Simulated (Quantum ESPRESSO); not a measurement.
Field gradients of RbCaBr3 from a PBE PAW density (pw.x of a modified build of Quantum ESPRESSO, JTH datasets) with the all-electron reconstruction of Petrilli and co-workers, 20 Ha, k-mesh 4×4×4 through Γ:

```
CELL_PARAMETERS angstrom
      5.76537     0.00000     0.00000
      0.00000     5.76537     0.00000
      0.00000     0.00000     5.67932
ATOMIC_POSITIONS crystal
  Rb 0.50000 0.50000 0.50000
  Ca 0.00000 0.00000 0.00000
  Br 0.50000 0.00000 0.00000
  Br 0.00000 0.50000 0.00000
  Br 0.00000 0.00000 0.50000
```
The cell was made here from a computed Materials Project entry: strained by -1 % along the cube axis and by +0.5 % across it, atoms relaxed (PBE without dispersion, pw.x of Quantum ESPRESSO, symmetry kept). The parent is RbCaBr3 in Pm-3m; whether this form has been observed was not checked. Stability against distortions was not tested.

Vzz is the sum of three terms, each taken along its main axis: the smooth valence density, the ions (nucleus and frozen core) with the augmentation charges of all other spheres, and the all-electron minus smooth density in the atom's own sphere. The split hangs on the datasets.  Cores are frozen. Against all-electron runs on small test molecules, this scheme's |Vzz| missed by −5 % on Br. Ca had no test against all-electron runs.

```tsv
site	smooth valence density	ions and other spheres	own sphere	Vzz (a.u.)
Ca (atom 2)	-0.010	0.010	?	?
Br1 (atoms 3, 4)	-0.176	0.199	?	?
Br2 (atom 5)	-0.189	0.211	?	?
```

Complete the blanks.


- Ca (atom 2), own sphere: -0.048
- Ca (atom 2), Vzz (a.u.): -0.048
- Br1 (atoms 3, 4), own sphere: 0.929
- Br1 (atoms 3, 4), Vzz (a.u.): 0.952
- Br2 (atom 5), own sphere: 0.883
- Br2 (atom 5), Vzz (a.u.): 0.905
